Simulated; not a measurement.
A geometry of SnO2 away from equilibrium: step 3 of the relaxation of a generated cell, SnO2 built in the polar-ZrO2 structure type. Method: PBEsol (plane waves to 420 eV, PAW, scalar-relativistic). Γ-centred k-mesh 4×4×4 on the run's cell (coarser than for final values), Fermi–Dirac smearing 0.05 eV. The plane waves were selected for a different cell earlier on the path.

```yaml
crystal:
  lattice:
    - [5.24295, 0.00000, 0.00000]
    - [0.00000, 5.00073, 0.00000]
    - [0.00000, 0.00000, 5.07637]
  atoms:
    - { symbol: Sn, position: [0.03383, 0.26214, 0.25370] }
    - { symbol: Sn, position: [0.96617, 0.73786, 0.75370] }
    - { symbol: Sn, position: [0.53383, 0.73786, 0.25370] }
    - { symbol: Sn, position: [0.46617, 0.26214, 0.75370] }
    - { symbol: O, position: [0.36456, 0.07116, 0.11123] }
    - { symbol: O, position: [0.63544, 0.92884, 0.61123] }
    - { symbol: O, position: [0.86456, 0.92884, 0.11123] }
    - { symbol: O, position: [0.13544, 0.07116, 0.61123] }
    - { symbol: O, position: [0.22546, 0.53535, 0.99107] }
    - { symbol: O, position: [0.77454, 0.46465, 0.49107] }
    - { symbol: O, position: [0.72546, 0.46465, 0.99107] }
    - { symbol: O, position: [0.27454, 0.53535, 0.49107] }
```

**Question.** What forces act on the atoms (eV/Å)?

**Answer.** 
```tsv
atom	Fx	Fy	Fz
Sn1	0.15	0.20	0.20
Sn2	-0.15	-0.20	0.20
Sn3	0.15	-0.20	0.20
Sn4	-0.15	0.20	0.20
O5	-0.01	-0.08	0.03
O6	0.01	0.08	0.03
O7	-0.01	0.08	0.03
O8	0.01	-0.08	0.03
O9	-0.14	-0.09	-0.23
O10	0.14	0.09	-0.23
O11	-0.14	0.09	-0.23
O12	0.14	-0.09	-0.23
```

The path ends in Pbcn (No. 60). No spin polarisation in the result.

The run could not lose the symmetry of its start.

The first start was generated by placing the elements on the sites of a structure type. Materials Project lists a structure of SnO2 in the same space group, Pbcn (No. 60); the sites were not compared with it, nor with measured phases. Known forms of SnO2 include space group No. 136.
